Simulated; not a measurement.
A run. Input:

Input:
```yaml
crystal:
  lattice:
    - [-3.7691601313, 3.7691601313, 3.7691601313]
    - [3.7691601313, -3.7691601313, 3.7691601313]
    - [3.7691601313, 3.7691601313, -3.7691601313]
  atoms:
    - { symbol: Al, position: [0.3088208715, 0.1856587955, 0.494479667] }
    - { symbol: Al, position: [0.6911791285, 0.8143412045, 0.505520333] }
    - { symbol: Al, position: [0.6911791285, 0.1856587955, 0.876837924] }
    - { symbol: Al, position: [0.3088208715, 0.8143412045, 0.123162076] }
    - { symbol: Al, position: [0.494479667, 0.3088208715, 0.1856587955] }
    - { symbol: Al, position: [0.505520333, 0.6911791285, 0.8143412045] }
    - { symbol: Al, position: [0.876837924, 0.6911791285, 0.1856587955] }
    - { symbol: Al, position: [0.123162076, 0.3088208715, 0.8143412045] }
    - { symbol: Al, position: [0.1856587955, 0.494479667, 0.3088208715] }
    - { symbol: Al, position: [0.8143412045, 0.505520333, 0.6911791285] }
    - { symbol: Al, position: [0.1856587955, 0.876837924, 0.6911791285] }
    - { symbol: Al, position: [0.8143412045, 0.123162076, 0.3088208715] }
    - { symbol: W, position: [0.0, 0.0, 0.0] }
kpoints:
  mp_grid: { grid: [8, 8, 8] }
basis: { xc_grid: 2 }
hamiltonian:
  xc: pbesol
  pseudopotentials: { kind: paw }
scf:
  occupations: { method: gaussian, width: 0.1 }
relax:
  f_tol: 0.002
  max_steps: 60
  cell: { stress_tol: 0.015 }
output: { eigenvalues: true }
```

Output (shortened):

```
Pseudopotential: Al, paw, valence charge 3
Pseudopotential: W, paw, valence charge 14
Functional definition: PBEsol
Crystal: 13 atoms, lattice volume = 214.187 Å³
Basis set: ecut = 420 eV, 4189 PW (Γ), exchange–correlation on 90×90×90 points (8 copies of the dense FFT grid, shifted against one another)
Bands: 38, of which v1, the nominal top of the filled ones, is band 25 counted from 1 (24 counted from 0)
Symmetry: 24 space group operations
Space group: Im-3 (ITA 204), of the structure as read, at distance tolerance 6.0e-5 Å
k-points: 35 of 512
SCF 1 converged in 6 iterations: F = -16552.040854 eV  dr2 = 2.04e-9
relax step   1: F+E_penalty+E_count = -16552.04085420 eV  Δ(F+E_penalty+E_count) = +0.000e0 eV  max|allowed force component| = 6.105e-3 eV/Å  Δτ_max = 0.0000 Å  P = -0.019 GPa  Ω = 214.187 Å³  (6 SCF iters, dr2 threshold 1.00e-7 eV, accepted)
Crystal: 13 atoms, lattice volume = 214.158 Å³
SCF 2 converged in 6 iterations: F = -16552.040886 eV  dr2 = 6.34e-12
relax step   2: F+E_penalty+E_count = -16552.04088628 eV  Δ(F+E_penalty+E_count) = -3.208e-5 eV  max|allowed force component| = 2.577e-3 eV/Å  Δτ_max = 0.0009 Å  P = +0.012 GPa  Ω = 214.158 Å³  energy of the carried Pulay correction = +1.062e-5 eV  (6 SCF …
Crystal: 13 atoms, lattice volume = 214.176 Å³
SCF 3 converged in 6 iterations: F = -16552.040885 eV  dr2 = 1.90e-13
relax step   3: F+E_penalty+E_count = -16552.04088548 eV  Δ(F+E_penalty+E_count) = +7.985e-7 eV  max|allowed force component| = 4.081e-4 eV/Å  Δτ_max = 0.0002 Å  P = +0.001 GPa  Ω = 214.176 Å³  energy of the carried Pulay correction = +4.182e-6 eV  (6 SCF …
Crystal: 13 atoms, lattice volume = 214.176 Å³
SCF 4 converged in 11 iterations: F = -16552.040885 eV  dr2 = 4.12e-17
relax step   4: F+E_penalty+E_count = -16552.04088548 eV  Δ(F+E_penalty+E_count) = +3.638e-12 eV  max|allowed force component| = 4.081e-4 eV/Å  Δτ_max = 0.0000 Å  P = +0.001 GPa  Ω = 214.176 Å³  stress off target by 1.25e-3 GPa  SCF on the basis re-selected …
SCF converged after 11 iterations
Stability not checked: this state was not tested for a lower state beside it, because too few of the mixer's solves of this state at the end of the SCF gave a …
Free energy (F): -16552.040885 eV
Harris-Foulkes:  -16552.040885 eV  (|F-HF|=3.64e-12)
Internal energy: -16552.020129 eV  (E = F + TS)
E sigma→0 (E₀):  -16552.030507 eV
Entropy (-TS):   -0.020756 eV (-1.597 meV/atom)
Fermi energy:    8.541836 eV
--- Per-component energies (eV) ---
  E_band       = -108.100006
  E_kinetic    = 729.827516
  E_local      = -1653.295918  (includes V_loc(G=0)·N_el)
  E_nonlocal   = 130.075347
  E_hartree    = 724.002895
  E_xc         = -739.355556
  E_vxc        = -590.252172  (∫ρ·V_xc dr)
  E_paw        = -13894.419387  (= ΣΔE_a)
  E_vpaw       = -172.460479  (= ΣTr[D̂ρ^β])
  E_aug_tail   = -0.000089  (compensation charges beyond the density's cutoff)
  E_ewald      = -1849.306399
  E_core_change = 0.451461  (= ΣΔE_core)
  E_smearing   = -0.020756  (= −TS)
  E_closure    = 0.000000  (closes the sum)
  Σ components = -16552.040885   (vs F -16552.040885, Δ=0.00e0)
--- Forces (eV/Å), atoms counted from 1 ---
  atom   1  Al     0.00040811    -0.00000359     0.00000000
  atom   2  Al    -0.00040811     0.00000359     0.00000000
  atom   3  Al     0.00040811     0.00000359     0.00000000
  atom   4  Al    -0.00040811    -0.00000359     0.00000000
  atom   5  Al     0.00000000     0.00040811    -0.00000359
  atom   6  Al     0.00000000    -0.00040811     0.00000359
  atom   7  Al     0.00000000     0.00040811     0.00000359
  atom   8  Al     0.00000000    -0.00040811    -0.00000359
  atom   9  Al    -0.00000359     0.00000000     0.00040811
  atom  10  Al     0.00000359     0.00000000    -0.00040811
  atom  11  Al     0.00000359     0.00000000     0.00040811
  atom  12  Al    -0.00000359     0.00000000    -0.00040811
  atom  13  W      0.00000000     0.00000000     0.00000000
  max |Σ_I F_I| component: 6.45e-18 eV/Å
--- Stress (GPa, compression-positive) ---
        0.001246       0.000000       0.000000
        0.000000       0.001246       0.000000
        0.000000       0.000000       0.001246
  P = ⅓ Tr σ = 0.0012 GPa (0.012 kbar)
--- Band table (eV; the first three rows and the last of 35) ---
  k-point 0: bands = ["-64.3997", "-28.7347", "-28.7347", "-28.7347", "-2.1298", "2.4051", "2.4051", "2.4051", "3.0425", "3.0425", "3.0425", "3.0492", "3.0492", "3.0492", "3.3348", "3.3348", "3.6989", "6.4602", "6.4602", "7.8065", "7.8065", "7.8065", …
  k-point 1: bands = ["-64.3997", "-28.7347", "-28.7347", "-28.7347", "-2.0459", "1.7482", "2.1029", "2.1727", "2.6428", "2.6960", "2.9889", "3.1049", "3.3956", "3.4969", "3.7955", "4.0669", "4.3832", "6.1225", "6.3144", "7.3702", "7.6353", "7.9939", …
  k-point 2: bands = ["-64.3997", "-28.7348", "-28.7347", "-28.7347", "-1.7954", "0.7951", "1.7477", "1.8796", "2.2164", "2.3594", "3.2007", "3.2782", "4.0300", "4.2932", "4.4004", "4.9656", "5.3737", "5.6161", "5.8031", "7.2905", "7.3101", "7.8721", …
  k-point 34: bands = ["-64.3997", "-28.7348", "-28.7348", "-28.7348", "0.3616", "0.3616", "0.3616", "0.4856", "0.7204", "0.7204", "4.5659", "4.5659", "4.5659", "4.9947", "5.6193", "5.6193", "5.6193", "6.7420", "6.7420", "7.0306", "7.7622", "7.7622", …
--- Relaxed structure (3 steps of the walk, 3 accepted, 1 SCFs on fresh bases) ---
  F+E_penalty+E_count = -16552.04088548 eV   max|allowed force component| = 4.081e-4 eV/Å   (the final SCF, on the basis selected at the relaxed cell)
  cell:  # Å, volume = 214.1759 Å³
    - [-3.7690930026450395, 3.7690930026450395, 3.7690930026450395]
    - [3.7690930026450395, -3.7690930026450395, 3.7690930026450395]
    - [3.7690930026450395, 3.7690930026450395, -3.7690930026450395]
  atoms:
    - { symbol: Al, position: [0.30871720526089946, 0.18569079924180526, 0.49440800450270483] }
    - { symbol: Al, position: [0.6912827947391003, 0.8143092007581947, 0.5055919954972952] }
    - { symbol: Al, position: [0.6912827947391001, 0.18569079924180523, 0.8769735939809056] }
    - { symbol: Al, position: [0.3087172052608995, 0.8143092007581947, 0.12302640601909429] }
    - { symbol: Al, position: [0.49440800450270483, 0.3087172052608996, 0.18569079924180526] }
    - { symbol: Al, position: [0.5055919954972952, 0.6912827947391003, 0.8143092007581947] }
    - { symbol: Al, position: [0.8769735939809056, 0.6912827947391003, 0.18569079924180523] }
    - { symbol: Al, position: [0.12302640601909429, 0.3087172052608995, 0.8143092007581947] }
    - { symbol: Al, position: [0.1856907992418053, 0.49440800450270483, 0.3087172052608995] }
    - { symbol: Al, position: [0.8143092007581947, 0.5055919954972952, 0.6912827947391003] }
    - { symbol: Al, position: [0.1856907992418053, 0.8769735939809056, 0.6912827947391001] }
    - { symbol: Al, position: [0.8143092007581947, 0.12302640601909429, 0.3087172052608995] }
    - { symbol: W, position: [0.0, 0.0, 0.0] }
```

Cost: around 70 core-seconds (rough) on shared cores.

The first step of the workflow began from a Materials Project structure, measured or hypothetical; the Crystallography Open Database copy checked does not list it. Whether it is the stable phase at ambient conditions was not checked. Symmetry was held in the PBEsol relaxation; its stability against distortions is not shown here. The run is not spin-polarised. Scalar-relativistic: spin–orbit coupling is off unless named, which matters more the heavier the elements.

Potentials: the later of the program's two PAW sets.

The program is a plane-wave DFT code.
